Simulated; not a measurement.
W2CF2:
```xyz
5
Lattice="2.8521 0.0000 0.0000 -1.4260 2.4700 0.0000 0.0000 0.0000 38.0000" Properties=species:S:1:pos:R:3 pbc="T T F"
F      0.0000     1.6466    16.0355
W      1.4260     0.8233    17.6152
C      0.0000     0.0000    19.0000
W      0.0000     1.6466    20.3848
F      1.4260     0.8233    21.9645
```
The layer is periodic in x and y and isolated along z.

Relaxed with PBE. Special points in fractions of this cell's reciprocal vectors: Γ (0.000, 0.000, 0.000); M (0.500, 0.000, 0.000); K (0.333, 0.333, 0.000).

**Question.** List the band energies nearest the Fermi level at these points for plane-wave PAW PBE.

**Answer.** In eV from the Fermi level; about four levels below and three above (degenerate sets whole), none deeper than 8.9 eV; points with the same levels are listed once.

```tsv
k	below	above
Γ	-3.46 -3.46 -1.41 -1.41	0.33 0.63 0.63
M	-5.39 -4.82 -3.81 -1.53	1.64 1.90 2.97
K	-1.26 -0.31 -0.10 -0.10	1.51 1.51 3.27 3.27
```

Space group P-3m1 (M2XT2 MXene (fcc sites)-type). The layer was typed in or built on a layer type; whether it exists free-standing was not checked. The PBE relaxation kept the symmetry of its start. At this level this symmetric structure is dynamically unstable (imaginary phonons at Γ), so the levels are those of a structure held by symmetry. No spin polarisation was allowed. No Hubbard U is applied. Scalar-relativistic: spin–orbit coupling is off unless named, which matters more the heavier the elements.

Potentials: the later of the program's two PAW sets.
